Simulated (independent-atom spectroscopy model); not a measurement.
**Microprobe k-ratios of RbNdO₂**

Material: RbNdO₂, density 5.81 g/cm³ (from a cell in the Crystallography Open Database). k-ratios are calculated against notional pure-element standards by Monte Carlo with 8000 tracks; absorption is included, secondary fluorescence is not, and H to Be give no line. Absorption of lines under 1 keV comes from tables that are poor there, so their k-ratios are uncertain by tens of per cent; lines near an edge of the matrix are ill-defined too.

Beam 10 keV at normal incidence, take-off angle 52.5°.

```
 line  mass share (%)  k-ratio  k / mass fraction  escaping fraction  mean depth (nm)
Rb Lα            32.7    0.269               0.82               0.75              150
Nd Lα            55.1    0.485               0.88               0.98               98
 O Kα            12.2    0.101               0.83               0.51              170
```

Run: 0.39 s of CPU time on 1 thread of Intel(R) Xeon(R) Processor @ 2.60GHz (shared host), peak memory 0.87 GiB. The time includes the standards where they had not yet been cached.
